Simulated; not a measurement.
Computed properties of MgTe

MgTe:
Space group Pm-3m (No. 221); a = b = c = 3.7129 Å, α = β = γ = 90.00°

```csv
atom,site,symmetry,x,y,z
Mg,1a,m-3m,0.0000,0.0000,0.0000
Te,1b,m-3m,0.5000,0.5000,0.5000
```

Space group Pm-3m (No. 221), CsCl type; conventional cell a = 3.7129 Å, b = 3.7129 Å, c = 3.7129 Å, α = 90.00°, β = 90.00°, γ = 90.00°.

Method: PBE (plane waves, PAW). Structure relaxed to zero pressure with the same functional. Other levels are named where they apply.

Cell and energy:

```
Item                                                          Result
-----------------------------------------------------  -------------
Volume per atom                                             25.59 Å³
Density                                                   4.93 g/cm³
Formation energy from the elements (no fitted shifts)  -0.34 eV/atom
```

Electronic structure:

```
Quantity                                                                    Result
------------------------------------  --------------------------------------------
Electronic character                                             metallic (no gap)
Density of states at the Fermi level  0.57 states/eV per atom (mean over ±0.08 eV)
Gap with spin–orbit coupling                                       none (metallic)
```

Mechanics:

```
Item                                                                   Result
-------------------------------------  --------------------------------------
Bulk modulus (Birch–Murnaghan fit)                                   45.6 GPa
Pressure derivative B′                                                    4.3
Elastic constants (relaxed ions, GPa)      C11 = 60.4, C12 = 37.3, C44 = -2.9
Mechanical stability                   unstable (C has a negative eigenvalue)
```

Phonons:

```
Quantity                                              Result
-------------------------------  ---------------------------
Highest zone-centre frequency                        60 cm⁻¹
Zone-centre stability                 no imaginary mode at Γ
Dynamical stability on the path  unstable, down to 161i cm⁻¹
```

Charges:

```
Quantity                      Value
-------------  --------------------
Bader charges  Mg +1.48, Te -1.48 e
```

The cell is a constructed one: a structure type filled with these elements; neither database checked (COD, Materials Project) lists it. COD files the formula under space group No. 186, so this cell is another polymorph or a model. Its standing as an ambient phase is unchecked. The PBE relaxation kept the symmetry of its start. As this level gives no gap, shear constants depend on the k-mesh and smearing (Fermi–Dirac, 0.1 eV here). As this level gives no gap, phonon frequencies hold no LO–TO term and depend on the k-mesh and smearing (Fermi–Dirac, 0.1 eV here). The references are the lowest solids computed at this level, not always the standard phases. Spin–orbit coupling is left out wherever it is not named.

Potentials: the later of the program's two PAW sets.
